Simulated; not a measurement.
Profile along the W–N line in hypothetical BiWN3 (space group R3c)

hypothetical BiWN₃ (space group R3c)

Space group R3c, hexagonal axes (No. 161); a = b = 5.683 Å, c = 14.358 Å, α = β = 90.00°, γ = 120.00°

```tsv
atom	site	symmetry	x	y	z
W	6a	3.	0.0000	0.0000	0.2614
Bi	6a	3.	0.0000	0.0000	0.4927
N	18b	1	0.0048	0.4397	0.0376
```
(The calculation used a cell of 10 atoms; values per cell refer to that cell.)

Fields along a shortest W–N line of a (1 -1 0 2) plane (1.89 Å), from W to N, interpolated on the slice's grid (step about 0.3 Å). Level of theory: PBE (plane waves to 420 eV, PAW, scalar-relativistic). k mesh 7×7×7. Near the nuclei the fields are pseudised (PAW); where an atom keeps semicore shells as valence, they peak there. BiWN3 is run without spin polarisation. BiWN3 was placed on the given prototype; in this space group it isn't among the measured cells at hand, so it is a hypothetical phase, unless it forms under other conditions. BiWN3 was relaxed with its symmetry unable to fall. Spin-orbit coupling is left out, though Bi and W are heavy.

```tsv
distance from W (Å)	valence electron density (e/Å³)	electron localisation function
0.00	4.12	x
0.19	4.38	x
0.38	5.18	x
0.57	4.02	0.64
0.76	2.19	0.46
0.94	1.33	0.38
1.13	1.39	0.64
1.32	2.19	0.81
1.51	3.29	x
1.70	3.69	x
1.89	3.69	x
```

x: too close to a nucleus for the ELF to mean much.

Density on the W–N line (1.89 Å) at its density minimum, 1.0 Å from W: 1.26 e/Å³. ELF at that point: 0.5. Character of the W–N contact (rough rule: ELF there above 0.7 covalent, below 0.2 ionic, polar between): polar, between covalent and ionic.
